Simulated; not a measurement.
Task: TiGe$_{2}$ in space group Fddd (No. 70; Ti on 8b, Ge on 16f) is relaxed with r²SCAN in a plane-wave PAW code. What lattice parameters of the conventional cell result?

Result: a = 5.038 Å, b = 8.624 Å, c = 8.741 Å.

Task: Give the free coordinates with the occupied sites.

Result: In one choice of origin and axes:

```csv
atom,site,symmetry,x,y,z
Ti,8b,222,0.5000,0.5000,0.5000
Ge,16f,.2.,0.0000,0.1687,0.0000
```

Task: Is it a metal or does it have a gap at this level?

Result: No gap at this level.

The workflow started from a Materials Project entry (that database holds measured and hypothetical structures alike); the Crystallography Open Database files this formula in space group No. 70, but the cells were not matched. Whether it is the stable phase at ambient conditions was not checked. The cell was relaxed with r²SCAN under the symmetry of its start; its stability against distortions is not shown here. The run is not spin-polarised. Scalar-relativistic: spin–orbit coupling is off unless named, which matters more the heavier the elements.

Potentials: the later of the program's two PAW sets.
